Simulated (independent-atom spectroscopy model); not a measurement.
**BaZnCO₃F₂: calculated X-ray and electron spectroscopy data**

Density 4.701 g/cm³ (from a DFT-relaxed cell); formula mass 301 g/mol; mass fractions Ba 45.7 %, Zn 21.7 %, C 4.0 %, O 16.0 %, F 12.6 %.

**Electron-excited X-ray lines.** Simulated for a thin foil from relativistic binary-encounter-Bethe cross sections with tabulated yields, Coster-Kronig feeding and branching; no absorption or detector response. Only a fixed set of main lines is modelled (Kα, Kβ; from Sc Lℓ, Lη, Lα, Lβ1-4,6,15, Lγ1-3; from Gd Mα and Mβ, which are rough), and Siegbahn partners within 80 eV are merged at their weighted mean. Lines under 0.5 % are left out.

Conditions: 60 keV beam, spectrum up to 10 keV.

```tsv
energy (keV)	assignment	relative intensity
0.277	C Kα1,2	25.8
0.525	O Kα1,2	100.0
0.677	F Kα1,2	74.6
0.884	Zn Lℓ	3.5
0.907	Zn Lη	1.2
1.012	Zn Lα1,2	61.5
1.035	Zn Lβ1	23.9
1.107	Zn Lβ3,4	3.2
3.954	Ba Lℓ	1.9
4.331	Ba Lη	0.59
4.465	Ba Lα1,2	48.2
4.827	Ba Lβ1	21.2
4.897	Ba Lβ3,4	8.3
5.157	Ba Lβ2,15	7.6
5.531	Ba Lγ1	3.4
5.804	Ba Lγ2,3	1.9
8.631	Zn Kα1,2	41.8
9.572	Zn Kβ1,3	5.7
```

**Electron mean free paths.** Computed with TPP-2M (inelastic) and free-atom Dirac partial waves (elastic, transport); the effective attenuation length for overlayers is L = λ(1 − 0.738 ω) with albedo ω = λ/(λ + λ_tr). The TPP-2M gap parameter is set to 0, which shortens the paths if the solid is an insulator. Both formulas are extrapolated above 2 keV.

TPP-2M valence count per formula unit: 50; free-electron plasmon energy 25.5 eV.

```
energy (eV)  inelastic λ (nm)  elastic (nm)  transport (nm)  albedo  attenuation length (nm)
        115             0.543         0.371           0.911   0.373                    0.393
        500              1.20         0.800            3.45   0.258                    0.970
        700              1.52         0.974            5.10   0.230                     1.26
       1000              1.98          1.21            7.95   0.200                     1.69
       1170              2.24          1.34            9.80   0.186                     1.93
       2000              3.41          1.89            20.3   0.144                     3.05
       5000              7.20          3.54            77.5   0.085                     6.75
      10000              12.9          5.81             226   0.054                     12.4
```

**X-ray fluorescence.** Simulated primary fluorescence of a thick homogeneous sample (Sherman equation, xraylib cascade cross sections); no secondary enhancement or detector response. Only a fixed set of main lines is modelled (Kα, Kβ; from Sc Lℓ, Lη, Lα, Lβ1-4,6,15, Lγ1-3; from Gd Mα and Mβ, which are rough), and Siegbahn partners within 80 eV are merged at their weighted mean. Lines under 1 keV or 0.3 % are left out.

Conditions: 12 keV photons, incidence 45°, take-off 45° from the surface.

```
energy (keV)  assignment  relative intensity  depth (μm)
       3.954       Ba Lℓ                0.34         3.7
       4.465    Ba Lα1,2                11.2         4.7
       4.827      Ba Lβ1                 7.3         5.5
       4.897    Ba Lβ3,4                 3.4         5.6
       5.157   Ba Lβ2,15                 2.3         6.1
       5.531      Ba Lγ1                0.86         4.0
       5.804    Ba Lγ2,3                0.49         3.6
       8.631    Zn Kα1,2               100.0         6.7
       9.572    Zn Kβ1,3                16.1         7.9
```

The depth is the 1/e sampling depth of each line in this geometry.
